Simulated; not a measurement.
Q: B₂O₃ in space group P3_121 (No. 152; B on 6c, O on 6c, O on 3a) is relaxed with DFT-r²SCAN with PAW potentials. What lattice parameters of the conventional cell result?

A: a = 4.343 Å, c = 8.389 Å.

Q: Give the free coordinates with the occupied sites.

A: In one choice of origin and axes:

| atom | site | symmetry | x | y | z |
|---|---|---|---|---|---|
| B | 6c | 1 | 0.3974 | 0.1677 | 0.1087 |
| O | 6c | 1 | 0.1437 | 0.5457 | 0.4620 |
| O | 3a | .2. | 0.1598 | 0.1598 | 0.0000 |

Q: Is it a metal or does it have a gap at this level?

A: A gap of 7.35 eV, indirect.

The workflow started from a Materials Project entry (that database holds measured and hypothetical structures alike); the Crystallography Open Database files this formula in space group No. 152, but the cells were not matched. Whether it is the stable phase at ambient conditions was not checked. Symmetry was held in the r²SCAN relaxation; phonons on a q-mesh show no instability.

Potentials: the earlier of the program's two PAW sets.
